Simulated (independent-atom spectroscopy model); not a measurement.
Peak areas are calculated for a homogeneous solid (computed cross sections, dipole angular factors, TPP-2M paths, tabulated binding energies of the elements, no chemical shifts). The TPP-2M gap parameter is set to 0, which shortens the paths if the solid is an insulator. Listed are full shells bound by more than 14 eV, with kinetic energy above 150 eV and area above 1 % of the strongest (a doublet is listed only if both partners pass the cuts on binding and kinetic energy, and then whole if its stronger partner passes 1 %); Auger lines and the 2s levels of N, O and F are left out, and shallow levels are bands in real solids. Conditions: photon energy 1486.7 eV, 60° between source and analyser; density 7.629 g/cm³.

Q: Every element of the compound shows at least one peak. Which elements are present, and in what ratio?

```csv
binding energy (eV),relative intensity
24.7,3.6
31.4,1.7
50.6,1.9
75.1,19.6
77.3,10.2
99.2,6.2
99.8,3.2
122.5,11.6
149.7,11.3
167.6,70.6
320.2,23.2
366.2,10.0
449.8,8.2
932.7,100.0
952.3,50.3
1096.7,27.5
```

In this model the signal per atom, relative to the largest, is 1.00 for the peak at 167.6, 0.709 for the peak at 932.7, 0.0803 for the peak at 149.7.

A: ErSi₂Cu₂. Assignments: 24.7 Er 5p3/2, 31.4 Er 5p1/2, 50.6 Er 5s, 75.1 Cu 3p3/2, 77.3 Cu 3p1/2, 99.2 Si 2p3/2, 99.8 Si 2p1/2, 122.5 Cu 3s, 149.7 Si 2s, 167.6 Er 4d, 320.2 Er 4p3/2, 366.2 Er 4p1/2, 449.8 Er 4s, 932.7 Cu 2p3/2, 952.3 Cu 2p1/2, 1096.7 Cu 2s. Intensity over signal per atom gives Er 70.6/1.00 ≈ 71, Cu 100.0/0.709 ≈ 140, Si 11.3/0.0803 ≈ 140, in the ratio 1 : 2 : 2.
